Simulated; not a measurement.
A starting guess for AgTi$_{4}$S$_{8}$:

```xyz
13
Lattice="6.8400 0.0000 0.0000 -3.4200 5.9236 0.0000 0.0000 0.0000 6.5687" Properties=species:S:1:pos:R:3 pbc="T T T"
S      1.7100     0.9873     5.1696
S      0.0000     3.9491     5.1696
S      5.1300     0.9873     5.1696
S      3.4200     3.9491     5.1696
Ti     0.0000     0.0000     0.0000
Ti    -1.7100     2.9618     0.0000
Ti     3.4200     0.0000     0.0000
Ti     1.7100     2.9618     0.0000
S      0.0000     1.9745     1.3991
S     -1.7100     4.9363     1.3991
S      3.4200     1.9745     1.3991
S      1.7100     4.9363     1.3991
Ag     0.0000     0.0000     3.2844
```

Question: What pressure and largest force component does DFT-PBE+D3(BJ) with PAW potentials find here?

Answer: -1.2 GPa and 0.50 eV/Å.

Question: Cell and atoms are relaxed under the start's symmetry. What changes?

Answer: The volume shrinks by 8.3 % and the energy changes by -23 meV/atom; space group P-3m1. Structure at the end of this first relaxation, on a coarse k-mesh:
```xyz
13
Lattice="6.7643 0.0000 0.0000 -3.3821 5.8581 0.0000 0.0000 0.0000 6.1600" Properties=species:S:1:pos:R:3 pbc="T T T"
S      1.7261     0.9965     4.7254
S      0.0000     3.9054     4.7221
S      5.0382     0.9965     4.7254
S      3.3821     3.8650     4.7254
Ti     0.0000     0.0000     0.0000
Ti    -1.6911     2.9290     0.0000
Ti     3.3821     0.0000     0.0000
Ti     1.6911     2.9290     0.0000
S      0.0000     1.9931     1.4346
S     -1.6561     4.8615     1.4346
S      3.3821     1.9527     1.4380
S      1.6561     4.8615     1.4346
Ag     0.0000     0.0000     3.0800
```

A made-up cell: these elements were put on the sites of a structure type; neither database checked (COD, Materials Project) lists it. Whether it is the stable phase at ambient conditions was not checked. Symmetry was held in the PBE+D3(BJ) relaxation; whether a distortion lowers the energy is not shown. No spin polarisation was allowed.

Potentials: the later of the program's two PAW sets.
